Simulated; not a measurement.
A starting guess for Rb:

```
CELL_PARAMETERS angstrom
     -2.79500     2.79500     2.79500
      2.79500    -2.79500     2.79500
      2.79500     2.79500    -2.79500
ATOMIC_POSITIONS crystal
  Rb 0.00000 0.00000 0.00000
```

Q: What pressure does r²SCAN+D4 in a plane-wave PAW code find here?

A: 0.2 GPa.

Q: Cell and atoms are relaxed under the start's symmetry. What changes?

A: The volume grows by 6.9 % and the energy changes by -4 meV/atom; space group Im-3m. Structure at the end of this first relaxation, on a coarse k-mesh:
```
CELL_PARAMETERS angstrom
     -2.85744     2.85744     2.85744
      2.85744    -2.85744     2.85744
      2.85744     2.85744    -2.85744
ATOMIC_POSITIONS crystal
  Rb 0.00000 0.00000 0.00000
```

Symmetry was held in the r²SCAN+D4 relaxation. The pairwise dispersion correction was not fitted to metals.

Potentials: the earlier of the program's two PAW sets. The files were generated under PBE; for other functionals the program regenerates the frozen cores, and for LDA and PBEsol the local potential too.
